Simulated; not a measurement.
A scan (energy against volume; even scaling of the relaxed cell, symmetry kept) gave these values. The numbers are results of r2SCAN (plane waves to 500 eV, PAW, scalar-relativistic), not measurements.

- Bulk modulus at fixed cell shape B₀ (third-order Birch-Murnaghan fit) = 157 GPa
- Pressure derivative B₀′ (fit) = 3.9
- Equilibrium volume of the fit = 16.89 Å³/atom

Q: Of these crystals, all scanned alike, which one is it?
A) SiO₂ (space group P6_3/mmc)
B) Ca(CdAs)₂ (space group P-3m1)
C) Mo₂N (anti-anatase)
D) CoPdO₂ (delafossite type, space group R-3m)

A: A, SiO₂ (space group P6_3/mmc). The others have, for the bulk modulus at fixed cell shape: Ca(CdAs)2 55.9 GPa, CoPdO2 235 GPa, Mo2N 315 GPa

All were relaxed with their symmetry unable to fall. In this SiO2 that holds the Si–O–Si links straight, so squeezing must shorten the bonds; with links free to bend, the framework would be much softer. CoPdO2 is run without spin polarisation and with no Hubbard U. CoPdO2 was placed on the delafossite prototype, the known structure of this compound (usually written PdCoO2). Mo2N is run without spin polarisation. This is the idealised high-tridymite form, one of several known forms of SiO2; the stable one at ambient conditions is α-quartz. With the shape held, the modulus is that of even scaling; a crystal free to change shape is softer.

(A scan under strain: stresses follow from slopes of the energy per volume, elastic moduli from its curvatures.)
